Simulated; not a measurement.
PbS (rock salt)

```
PbS
1.0
    0.00000     2.95152     2.95152
    2.95152     0.00000     2.95152
    2.95152     2.95152     0.00000
Pb S
1 1
Direct
  0.00000   0.00000   0.00000
  0.50000   0.50000   0.50000
```

The volume is varied about the relaxed value V₀ at fixed cell shape. Symmetry pins the atoms to their sites.

Level of theory: PBEsol (plane waves to 420 eV, PAW, scalar-relativistic). k mesh 14×14×14 (Γ-centred), Fermi-Dirac smearing 0.05 eV. Energies are smeared free energies. Stress and pressure are positive under compression. PbS was relaxed with its symmetry unable to fall. Spin-orbit coupling is left out, though Pb is heavy. The relaxation of PbS began in Pnma and ended in this group. ΔE is measured from the relaxed starting cell.

```csv
a (Å),ΔE (meV/atom),P (GPa)
5.6993,57.7,7.88
5.7412,35.5,5.95
5.7825,19.2,4.22
5.8233,8.2,2.66
5.8634,2.0,1.26
5.9030,0.0,0.00
5.9421,1.9,-1.14
5.9807,7.2,-2.16
6.0188,?,-3.08
6.0564,26.9,-3.91
6.0936,?,-4.65
```

### Question
Fill in the missing entries.

### Answer

- 6.0188, ΔE (meV/atom): 15.6
- 6.0936, ΔE (meV/atom): 40.7

(A scan under strain: stresses follow from slopes of the energy per volume, elastic moduli from its curvatures.)
